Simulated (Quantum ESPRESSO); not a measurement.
## Band energies of Cd2SeS

```
CELL_PARAMETERS angstrom
      4.21187     0.00000     0.00000
     -2.10594     3.64759     0.00000
      0.00000     0.00000     6.87149
ATOMIC_POSITIONS crystal
  S  0.00000 0.00000 0.12151
  Se 0.33333 0.66667 0.62682
  Cd 0.00000 0.00000 0.48891
  Cd 0.33333 0.66667 0.01077
```

PBE (pw.x of Quantum ESPRESSO, ONCV potentials, scalar-relativistic); path ΓMKΓALHA,LM,KH; energies in eV from the valence-band maximum.

| k (1/Å) | point | band 27 | band 28 | band 29 | band 30 | band 31 | band 32 | band 33 | band 34 |
|---|---|---|---|---|---|---|---|---|---|
| 0.00 | Γ | -0.98 | -0.98 | -0.19 | 0.00 | 0.00 | 0.80 | 2.43 | 6.05 |
| 0.22 |  | -1.61 | -1.16 | -0.93 | -0.30 | -0.12 | 1.65 | 3.06 | 5.58 |
| 0.43 |  | -2.66 | -2.10 | -1.55 | -0.64 | -0.41 | 2.62 | 3.68 | 5.21 |
| 0.75 |  | -3.60 | -2.81 | -2.01 | -1.35 | -0.77 | 3.26 | 3.56 | 4.86 |
| 0.86 | M | -3.70 | -2.78 | -2.05 | -1.44 | -0.80 | 3.28 | 3.54 | 4.81 |
| 0.99 |  | -3.69 | -2.77 | -2.17 | -1.47 | -0.96 | 3.48 | 3.80 | 4.77 |
| 1.36 | K | -3.78 | -3.22 | -2.09 | -1.89 | -1.76 | 4.31 | 4.58 | 5.01 |
| 1.58 |  | -3.56 | -2.82 | -2.49 | -1.51 | -1.40 | 4.14 | 4.55 | 4.93 |
| 1.80 |  | -2.93 | -2.61 | -2.03 | -0.95 | -0.83 | 3.29 | 4.43 | 5.25 |
| 2.13 |  | -1.62 | -1.23 | -0.92 | -0.31 | -0.15 | 1.68 | 3.10 | 5.58 |
| 2.35 | Γ | -0.98 | -0.98 | -0.19 | 0.00 | 0.00 | 0.80 | 2.43 | 6.05 |
| 2.70 |  | -1.98 | -0.84 | -0.84 | -0.16 | -0.16 | 2.18 | 2.63 | 5.65 |
| 2.81 | A | -2.60 | -0.81 | -0.81 | -0.20 | -0.20 | 2.34 | 2.68 | 5.63 |
| 2.92 |  | -2.63 | -0.93 | -0.85 | -0.37 | -0.24 | 2.49 | 2.85 | 5.52 |
| 3.13 |  | -2.91 | -1.43 | -1.14 | -1.13 | -0.53 | 3.22 | 3.52 | 5.04 |
| 3.46 |  | -3.85 | -1.63 | -1.62 | -1.39 | -1.05 | 3.20 | 3.27 | 4.90 |
| 3.67 | L | -4.20 | -1.74 | -1.61 | -1.34 | -1.18 | 3.06 | 3.11 | 4.85 |
| 3.97 |  | -4.12 | -2.45 | -2.06 | -1.41 | -1.15 | 3.72 | 3.74 | 5.30 |
| 4.17 | H | -4.09 | -2.75 | -2.37 | -1.39 | -1.11 | 3.94 | 3.96 | 5.59 |
| 4.35 |  | -4.02 | -2.53 | -2.14 | -1.41 | -1.15 | 3.85 | 3.93 | 5.43 |
| 4.62 |  | -3.45 | -1.78 | -1.57 | -1.33 | -1.23 | 3.78 | 3.90 | 4.94 |
| 4.80 |  | -2.99 | -1.46 | -1.27 | -1.19 | -0.70 | 3.43 | 3.69 | 4.99 |
| 5.07 |  | -2.62 | -0.90 | -0.84 | -0.32 | -0.23 | 2.45 | 2.80 | 5.55 |
| 5.16 | A | -2.60 | -0.81 | -0.81 | -0.20 | -0.20 | 2.34 | 2.68 | 5.63 |
| 5.16 | L | -4.20 | -1.74 | -1.61 | -1.34 | -1.18 | 3.06 | 3.11 | 4.85 |
| 5.39 |  | -3.94 | -2.30 | -1.93 | -1.24 | -0.96 | 2.92 | 3.53 | 5.11 |
| 5.62 | M | -3.70 | -2.78 | -2.05 | -1.44 | -0.80 | 3.28 | 3.54 | 4.81 |
| 5.62 | K | -3.78 | -3.22 | -2.09 | -1.89 | -1.76 | 4.31 | 4.58 | 5.01 |
| 5.80 |  | -3.91 | -3.11 | -1.92 | -1.84 | -1.62 | 4.42 | 4.60 | 4.64 |
| 6.08 | H | -4.09 | -2.75 | -2.37 | -1.39 | -1.11 | 3.94 | 3.96 | 5.59 |

The PBE gap is direct, 0.80 eV at Γ.

Spin-orbit splittings are left out.

Geometry relaxed with PBEsol.

The structure is a Materials Project entry; no match was found in the copy of COD used, and its stability was not checked.
